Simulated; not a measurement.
**SnPbO2: balancing the decomposition**

Theory: DFT PBE, scalar-relativistic, plane waves, PAW. Settings: cutoff 420 eV, Γ-centred meshes spaced at most about 0.3 Å⁻¹ (2π included), Gaussian smearing. No spin polarisation.

Energies over the elements count from the elements' standard structures at the same level (O₂ as a molecule), with no fitted energy shifts. The references include grey tin.

Temperature and zero-point effects are left out. No dispersion correction is applied, so the spacing and binding between layers, chains or molecules are poorly described (SnPbO2 Pma2, SnO P4/nmm). These runs have no spin–orbit coupling, which can matter for Pb.

A trial structure of SnPbO2 (reached from: Pb/Sn ordered on a cell of PbO; relaxed: space group Pma2 (No. 28), a = 4.653 Å, b = 5.770 Å, c = 6.090 Å) has a formation energy of -1.159 eV/atom. At its composition the lowest mixture among the elements and 15 reference phases computed alike (others may be missing) consists of these:

| phase | source | ΔE_f (eV/atom) |
| --- | --- | --- |
| Pb (solid) | element | -0.007 |
| SnO (P4/nmm) | COD | -1.261 |
| SnPb2O4 (P4_2/mbc) | Materials Project | -1.355 |

The lowest database cell of Pb (-0.007) lies slightly below the reference, hence the non-zero entry.

Q: Write the balanced decomposition and find its energy per atom, per formula unit and per mole of formula units.

A: Balancing Sn, Pb and O gives 3 SnPbO2 → Pb + 2 SnO + SnPb2O4. The left side holds 12 atoms, and the products take 1/12 (Pb), 4/12 (SnO) and 7/12 (SnPb2O4) of them. The mixture therefore lies at 1/12 × (-0.007) + 4/12 × (-1.261) + 7/12 × (-1.355) = -1.211 eV/atom. The reaction energy is -1.211 − (-1.159) = -0.052 eV/atom. Times 4 atoms that is -0.208 eV per SnPbO2, and times 96.485 it is -20 kJ per mole of SnPbO2. Decomposition is downhill, so the trial structure is unstable against this mixture.
